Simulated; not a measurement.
**What DFT gives for La3Ga4C4**

```yaml
crystal:
  lattice:
    - [-3.62277, 3.62277, 3.62277]
    - [3.62277, -3.62277, 3.62277]
    - [3.62277, 3.62277, -3.62277]
  atoms:
    - { symbol: La, position: [0.00000, 0.50000, 0.50000] }
    - { symbol: La, position: [0.50000, 0.00000, 0.50000] }
    - { symbol: La, position: [0.50000, 0.50000, 0.00000] }
    - { symbol: Ga, position: [0.58000, 0.58000, 0.58000] }
    - { symbol: Ga, position: [0.42000, 0.00000, 0.00000] }
    - { symbol: Ga, position: [0.00000, 0.00000, 0.42000] }
    - { symbol: Ga, position: [0.00000, 0.42000, 0.00000] }
    - { symbol: C, position: [0.24000, 0.24000, 0.24000] }
    - { symbol: C, position: [0.76000, 0.00000, 0.00000] }
    - { symbol: C, position: [0.00000, 0.00000, 0.76000] }
    - { symbol: C, position: [0.00000, 0.76000, 0.00000] }
```

The numbers come from plane-wave PAW DFT: PBE, no spin polarisation, 420 eV, 7×7×7 Γ-centred k points, fermi-dirac occupations (width 0.0856 eV). Nothing was relaxed.

Question: Is it stable against the elements?

Answer: 1.04 eV an atom against the elements' usual phases (free molecules for gases, crystals otherwise, with no correction for O₂ or N₂), so at this geometry it isn't bound against them. Relaxing would lower it.

Question: Describe some of the short contacts.

Answer: Ga–C at 2.13 Å: least valence density 0.50 e/Å³ and ELF 0.39 there. C–C at 2.46 Å: least valence density 0.24 e/Å³ and ELF 0.26 there. La–Ga at 3.01 Å: least valence density 0.19 e/Å³ and ELF 0.20 there. Both are smooth PAW fields, read partly inside the augmentation spheres.

Question: What does the stress say?

Answer: The pressure is 1.1 GPa (compression positive), so with the atoms held at these fractions the cell would first expand.

Question: Metal or insulator?

Answer: It is a metal, with about 8.8 states/eV a cell as the mean within 0.25 eV of the Fermi level, mostly La d (42 %), C p (23 %) and Ga p (15 %).

Origin: a known structure type with other elements, at an estimated volume, so it need not be a known compound. Caveats: many states at the Fermi level without spin polarisation, so a magnetic state may lie lower; f levels without a U or exact exchange are poorly placed.

Time and hardware: the run behind this (11 atoms in its input) took 2.9 min (wall time) on one thread (processor not recorded). The program was a development build.
